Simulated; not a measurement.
BeO (wurtzite, P6_3mc) under volume change, LDA in a plane-wave PAW code, shape and atoms relaxed at each volume.

| V (Å³/atom) | E − E(relaxed) (meV/atom) | P (GPa) | gap on the k-mesh (eV) |
|---|---|---|---|
| 6.057 | 45.2 | 26.02 | 8.99 |
| 6.257 | 19.1 | 16.07 | 8.62 |
| 6.457 | … | … | … |
| 6.656 | 0.0 | -0.01 | 7.94 |
| 6.856 | … | … | … |
| 7.056 | 15.8 | -12.12 | 7.33 |
| 7.255 | 34.0 | -17.00 | 7.04 |

Problem. Complete the blanks.

Solution. 
- 6.856, E − E(relaxed) (meV/atom): 4.1
- 6.856, P (GPa): -6.49
- 6.856, gap on the k-mesh (eV): 7.62
- 6.457, E − E(relaxed) (meV/atom): 4.5
- 6.457, P (GPa): 7.46
- 6.457, gap on the k-mesh (eV): 8.27

Problem. What does a third-order Birch–Murnaghan fit give for V₀, B₀ and B′?

Solution. V₀ = 6.66 Å³/atom, B₀ = 232 GPa, B′ = 3.7.

Problem. How does the gap respond to pressure near equilibrium?

Solution. dE_g/d ln V ≈ -10.8 eV, so dE_g/dP = −(dE_g/d ln V)/B₀ ≈ 46 meV/GPa (for the gap sampled on this mesh).

The cell was relaxed with LDA under the symmetry of its start; phonons on a q-mesh show no instability.

Potentials: the earlier of the program's two PAW sets. The files were generated under PBE; for other functionals the program regenerates the frozen cores, and for LDA and PBEsol the local potential too.
